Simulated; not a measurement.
Each is relaxed and computed with PBEsol in a plane-wave PAW code. Which is the only metal?
A) GaAs, P4_2/mnm (Ga on 4g, As on 4f)
B) CaO, CsCl type
C) InAs, CsCl type
D) BAs, P6_222 (B on 3d, As on 3c)

C, InAs, CsCl type. InAs: metal; BAs: gap 0.31 eV (indirect); GaAs: gap 0.48 eV; CaO: gap 2.69 eV (indirect). Constructed cells (a structure type filled with these elements, in neither database checked): InAs, CsCl type. Typed or built starts, not in the databases checked: BAs, P6_222 (B on 3d, As on 3c); GaAs, P4_2/mnm (Ga on 4g, As on 4f). Not the usual ambient phase: InAs, CsCl type; BAs, P6_222 (B on 3d, As on 3c); GaAs, P4_2/mnm (Ga on 4g, As on 4f); CaO, CsCl type. Unstable at this level: CaO, CsCl type. All cells were relaxed under the symmetry of their starts (and spin orders); stability against distortions was not tested throughout. Scalar-relativistic: spin–orbit coupling is off unless named, which matters more the heavier the elements.

Potentials: the earlier of the program's two PAW sets. The files were generated under PBE; for other functionals the program regenerates the frozen cores, and for LDA and PBEsol the local potential too.
